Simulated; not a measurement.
**Relaxing BaPtSb-type PaNiGe**

Level of theory: DFT, LDA, scalar-relativistic, collinear spin; plane waves to 420 eV with PAW datasets, 10×10×8 k-mesh, Gaussian smearing of 0.05 eV. The datasets are the program's generated set soft_2.

The start was a prototype's sites filled with these elements, not a measured cell.

Starting cell:

```cif
data_structure
_symmetry_space_group_name_H-M 'P 1'
_symmetry_Int_Tables_number 1
_cell_length_a 4.0009
_cell_length_b 4.0009
_cell_length_c 4.3088
_cell_angle_alpha 90.000
_cell_angle_beta 90.000
_cell_angle_gamma 120.000
_cell_volume 59.73
loop_
_atom_site_label
_atom_site_type_symbol
_atom_site_fract_x
_atom_site_fract_y
_atom_site_fract_z
_atom_site_occupancy
Pa1 Pa 0.00000 0.00000 0.00000 1
Ni1 Ni 0.66667 0.33333 0.50000 1
Ge1 Ge 0.33333 0.66667 0.50000 1
```

Starting moments (μB, in the order of the atoms): 2.0, 0.8, 0.0.

The first steps of the search for zero pressure:

| run | level | k-mesh | kind | V (Å³/atom) | P (GPa) | gap on the mesh (eV) | largest moment (μB) |
| --- | --- | --- | --- | --- | --- | --- | --- |
| 1 | LDA | 6×6×4 | fixed cell | 19.91 | -13.5 | metal | 0.21 |

(1) At which volume does LDA reach zero pressure?

Answer:

(1) About 17.3 Å³/atom, about 13 % under the start.

The steps that followed:

| run | level | k-mesh | kind | V (Å³/atom) | P (GPa) | E − E(final) (meV/atom) | gap on the mesh (eV) | largest moment (μB) |
| --- | --- | --- | --- | --- | --- | --- | --- | --- |
| 2 | LDA | 6×6×4 | shape and atoms relaxed, volume fixed | 19.91 | -16.3 | – | metal | 0.00 |
| 3 | LDA | 6×6×4 | shape and atoms relaxed, volume fixed | 18.91 | -11.5 | – | metal | 0.00 |
| 4 | LDA | 6×6×4 | shape and atoms relaxed, volume fixed | 17.97 | -5.3 | – | metal | 0.00 |
| 5 | LDA | 6×6×4 | shape and atoms relaxed, volume fixed | 17.34 | 0.0 | – | metal | 0.00 |
| 6 | LDA | 10×10×8 | shape and atoms relaxed, volume fixed | 17.34 | -0.1 | 0.0 | metal | 0.00 |

Cell and atoms are those of this level's equilibrium.

The final structure (symmetry read at 0.01 Å). Symmetry: P-6m2, No. 187, hexagonal system. The conventional cell has a = 4.044 Å, b = 4.044 Å, c = 3.673 Å, α = 90.00°, β = 90.00°, γ = 120.00°. Around Pa (site symmetry -6m2) lie 6 Ge at 2.97 Å and 6 Ni at 2.97 Å. Around Ni (site symmetry -6m2) lie 3 Ge at 2.33 Å. Ge (site symmetry -6m2) has 3 Ni at 2.33 Å as nearest neighbours. (Neighbours are counted to 15 % beyond the shortest distance.)

| atom | site | symmetry | x | y | z |
| --- | --- | --- | --- | --- | --- |
| Pa | 1a | -6m2 | 0.0000 | 0.0000 | 0.0000 |
| Ni | 1f | -6m2 | 0.6667 | 0.3333 | 0.5000 |
| Ge | 1d | -6m2 | 0.3333 | 0.6667 | 0.5000 |

At the final geometry the gap, band path included, is zero (metallic) and no site carries a moment. Against the elements' standard states, run alike and uncorrected, the formation energy is -0.64 eV/atom. The runs in the table took roughly 8 core-minutes.

**What lies behind the numbers.**

With 45 valence electrons in the calculation's cell and no magnetic order, the bands, two electrons each, can't all be full or empty: band theory demands a metal. (Only strong correlation, outside this picture, could make a Mott insulator of it.)

No spin–orbit coupling, a notable omission for heavy elements. The starting moments died out; a magnetic state reached from other starts isn't excluded.
